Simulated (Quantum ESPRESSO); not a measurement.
Field gradients of NaCNO from PBE PAW (JTH datasets; density from pw.x of a modified build of Quantum ESPRESSO, gradients reconstructed from it by a script), 30 Ha, k-mesh 7×7×7 through Γ:

```
CELL_PARAMETERS angstrom
      1.81793     1.04958     5.16617
     -1.81793     1.04958     5.16617
      0.00000    -2.09917     5.16617
ATOMIC_POSITIONS crystal
  Na 0.49385 0.49385 0.49385
  C  0.99945 0.99945 0.99945
  N  0.07629 0.07629 0.07629
  O  0.92041 0.92041 0.92041
```
The cell was made here from a computed Materials Project entry: strained by +2 % along the unique axis and by -1 % across it, atoms relaxed (PBE without dispersion, pw.x of Quantum ESPRESSO, symmetry kept). The parent is NaCNO in R3m; whether this form has been observed was not checked. Stability against distortions was not tested.

Vzz is the sum of three terms, each taken along its main axis: the smooth valence density, the ions (nucleus and frozen core) with the augmentation charges of all other spheres, and the all-electron minus smooth density in the atom's own sphere. The split hangs on the datasets.  Cores are frozen. Against all-electron runs on small test molecules, this scheme's |Vzz| missed by +9 % on C, under 1 % on N, −2 to +6 % on O. Na had no test against all-electron runs.

```json
[
 {"site": "Na (atom 1)", "smooth valence density": "0.020", "ions and other spheres": "-0.019", "own sphere": "?", "Vzz (a.u.)": "?"},
 {"site": "C (atom 2)", "smooth valence density": "-1.893", "ions and other spheres": "1.707", "own sphere": "?", "Vzz (a.u.)": "?"},
 {"site": "N (atom 3)", "smooth valence density": "-0.734", "ions and other spheres": "0.729", "own sphere": "?", "Vzz (a.u.)": "?"},
 {"site": "O (atom 4)", "smooth valence density": "-0.369", "ions and other spheres": "0.676", "own sphere": "?", "Vzz (a.u.)": "?"}
]
```

Q: What belongs in the gaps?

A: 
- Na (atom 1), own sphere: 0.022
- Na (atom 1), Vzz (a.u.): 0.024
- C (atom 2), own sphere: -0.265
- C (atom 2), Vzz (a.u.): -0.451
- N (atom 3), own sphere: -0.138
- N (atom 3), Vzz (a.u.): -0.143
- O (atom 4), own sphere: 0.855
- O (atom 4), Vzz (a.u.): 1.162
